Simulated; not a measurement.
**Is this Mg₂Cd₃Se₅ stable against decomposition?**

Level of theory: DFT PBE, scalar-relativistic, plane waves, PAW. All cells share a 420 eV cutoff and Γ-centred k meshes spaced at most about 0.3 Å⁻¹ (about 0.25 or finer for metals, 2π included). No spin polarisation.

Formation energies are uncorrected and refer to the elements' standard structures at the same level.

These are static total energies at zero pressure. The reference form of Se is held partly by dispersion forces, which this level lacks.

The competitors are the elements and 15 reference phases of this chemical system (from databases or known types, among them CdSe, CdSe2, Mg15Cd, Mg2Cd, Mg3Cd, Mg5Cd, Mg5Se, Mg7Cd), relaxed at the same level; other known phases may be missing.

The candidate was reached from: Mg and Cd ordered on rock salt sites.

```cif
data_structure
_symmetry_space_group_name_H-M 'I4/mmm'
_symmetry_Int_Tables_number 139
_cell_length_a 3.9965
_cell_length_b 3.9965
_cell_length_c 28.3248
_cell_angle_alpha 90.000
_cell_angle_beta 90.000
_cell_angle_gamma 90.000
_cell_volume 452.41
loop_
_atom_site_label
_atom_site_type_symbol
_atom_site_symmetry_multiplicity
_atom_site_Wyckoff_symbol
_atom_site_fract_x
_atom_site_fract_y
_atom_site_fract_z
_atom_site_occupancy
Mg1 Mg 4 e 0.50000 0.50000 0.20129 1
Cd1 Cd 4 e 0.50000 0.50000 0.39802 1
Cd2 Cd 2 b 0.50000 0.50000 0.00000 1
Se1 Se 2 a 0.00000 0.00000 0.00000 1
Se2 Se 4 e 0.50000 0.50000 0.10297 1
Se3 Se 4 e 0.00000 0.00000 0.20239 1
```

Q: Where does it stand against these competitors?

A: Not stable. Its formation energy is -0.775 eV/atom. The lowest competing mixture at this composition is this:

| phase | space group | source | share of atoms | ΔE_f (eV/atom) |
| --- | --- | --- | --- | --- |
| CdSe | F-43m (No. 216) | Materials Project | 0.6000 | -0.633 |
| MgSe | P6_3mc (No. 186) | Materials Project | 0.4000 | -1.261 |

The mixture lies at -0.884 eV/atom, and the candidate lies 109 meV/atom above it. The candidate matches no cell in the subsets of the Crystallography Open Database and the Materials Project at hand. It is metastable at best. Whether it is a true minimum wasn't tested by phonons.
